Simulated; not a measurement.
The relaxed structure here is a generated cell of GeSe: the first start was made by placing the elements on the sites of a structure type, and the end was not matched to a known phase here, so it may be hypothetical. Known forms of GeSe include space group No. 62.

The end point of a relaxation of GeSe. Space group Pnnm (No. 58). Computed with PBEsol (plane waves to 420 eV, PAW, scalar-relativistic).

```cif
data_Ge4Se4
_chemical_formula_sum 'Ge4 Se4'
_space_group_name_H-M_alt 'P 1'
_space_group_IT_number 1
_cell_length_a 4.19501
_cell_length_b 11.11695
_cell_length_c 3.86099
_cell_angle_alpha 90.000
_cell_angle_beta 90.000
_cell_angle_gamma 90.000
loop_
_space_group_symop_operation_xyz
  'x, y, z'
loop_
_atom_site_label
_atom_site_type_symbol
_atom_site_fract_x
_atom_site_fract_y
_atom_site_fract_z
_atom_site_occupancy
Ge1 Ge 0.91969 0.62947 0.50000 1
Ge2 Ge 0.58031 0.12947 0.00000 1
Ge3 Ge 0.41969 0.87053 0.00000 1
Ge4 Ge 0.08031 0.37053 0.50000 1
Se1 Se 0.82788 0.85793 0.50000 1
Se2 Se 0.67212 0.35793 0.00000 1
Se3 Se 0.32788 0.64207 0.00000 1
Se4 Se 0.17212 0.14207 0.50000 1
```

| Property | Value |
|---|---|
| Volume per atom | 22.51 Å³ |
| Band gap | zero (metallic) |
| Density of states at the Fermi level | about 0.041 states/eV/atom (0.05 eV Fermi–Dirac broadening, 11×5×12 k-mesh) |
| Shortest distances | Ge–Se 2.57 Å; Ge–Ge 2.96 Å; Se–Se 3.47 Å |
| k-mesh | 11×5×12 |

Band energies at high-symmetry points (eV from the Fermi level; labels of this space group; no spin-orbit coupling), from −5 eV up to 4.1 eV:

```tsv
point	energies
Γ	-4.08 -3.78 -3.73 -3.36 -3.21 -2.49 -2.38 -1.86 -1.63 -0.91 -0.41 -0.36 2.39 2.52 2.89 3.08 3.84
X	-4.19 -4.19 -2.37 -2.37 -2.21 -2.21 -1.78 -1.78 -1.18 -1.18 -0.30 -0.30 0.97 0.97 1.79 1.79 1.89 1.89 2.09 2.09 2.50 2.50
S	-3.30 -3.30 -3.08 -3.08 -2.35 -2.35 -2.23 -2.23 -0.94 -0.94 -0.29 -0.29 1.20 1.20 1.43 1.43 2.05 2.05 2.32 2.32 3.21 3.21
Y	-4.78 -4.78 -3.69 -3.69 -3.61 -3.61 -2.39 -2.39 -2.14 -2.14 -0.50 -0.50 1.91 1.91 2.36 2.36 3.24 3.24 4.01 4.01
Z	-4.09 -4.09 -2.72 -2.72 -2.59 -2.59 -1.98 -1.98 -1.49 -1.49 -0.86 -0.86 0.94 0.94 1.20 1.20 1.40 1.40 2.10 2.10 2.13 2.13
U	-4.61 -4.61 -3.93 -3.93 -2.91 -2.91 -1.30 -1.30 1.90 1.90 3.62 3.62
R	-4.37 -4.37 -4.14 -4.14 -2.08 -2.08 -2.04 -2.04 1.63 1.63 4.05 4.05
T	-3.40 -3.40 -3.23 -3.23 -2.70 -2.70 -2.18 -2.18 -1.41 -1.41 -1.08 -1.08 1.13 1.13 1.18 1.18 1.54 1.54 1.91 1.91 2.68 2.68
```

No spin polarisation in the result.

It was reached from a disturbed copy of a Cmmm (No. 65) cell, against which it lies -0.30 eV/atom.
